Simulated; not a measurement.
**From the elastic tensor of FeB2 at 2 GPa (stress–strain coefficients) to moduli and sound speeds**

Level of theory: DFT PBEsol, scalar-relativistic, plane waves, PAW. Cutoff 420 eV, 18×18×16 k-points (Γ-centred), Gaussian smearing of 0.20 eV. Collinear spin, site moments 0.6, 0.0, 0.0 μB.

It takes space group P6/mmm (No. 191, hexagonal). The conventional cell has a = 3.022 Å, b = 3.022 Å, c = 2.652 Å, α = 90.00°, β = 90.00°, γ = 120.00°. Fe (site symmetry 6/mmm) is surrounded by 12 B at 2.19 Å. B (site symmetry -6m2) is surrounded by 3 B at 1.74 Å.

In a metal, frequencies and elastic constants depend on the k mesh and the smearing, soft modes and shear constants most.

Relaxed-ion constants (GPa, on the Cartesian axes of the calculation):
C11 = 592.8, C12 = 239.6, C13 = 234.8, C22 = 592.8, C23 = 234.8, C33 = 330.3, C44 = 147.6, C55 = 147.6, C66 = 176.6 GPa; the others vanish.

Density 6.133 g/cm³; 3 atoms in 20.98 Å³.

The values that follow are for a polycrystal of randomly turned grains, by Hill's mean where one number stands.

With S = C⁻¹: B_V = (C11+C22+C33+2(C12+C13+C23))/9, G_V = (C11+C22+C33−C12−C13−C23+3(C44+C55+C66))/15, 1/B_R = S11+S22+S33+2(S12+S13+S23), 15/G_R = 4(S11+S22+S33−S12−S13−S23)+3(S44+S55+S66); Hill is their mean. Then v_l = √((B+4G/3)/ρ), v_t = √(G/ρ), v_m = [(2/v_t³+1/v_l³)/3]^(−1/3) and Θ = (ħ/k_B)·v_m·(6π²n/V)^(1/3) for n atoms in the volume V; E = 9BG/(3B+G), ν = (3B−2G)/(2(3B+G)) and A^U = 5G_V/G_R + B_V/B_R − 6.

- Bulk modulus, Voigt / Reuss / Hill: 325.9 / 297.3 / 311.6 GPa
- Shear modulus, Voigt / Reuss / Hill: 148.2 / 136.1 / 142.1 GPa
- Young's modulus: 370 GPa
- Poisson ratio: 0.302
- Pugh ratio B/G: 2.19
- Universal anisotropy index: 0.54
- Longitudinal and transverse sound speeds: 9040 and 4814 m/s
- Debye temperature from the mean sound speed: 837 K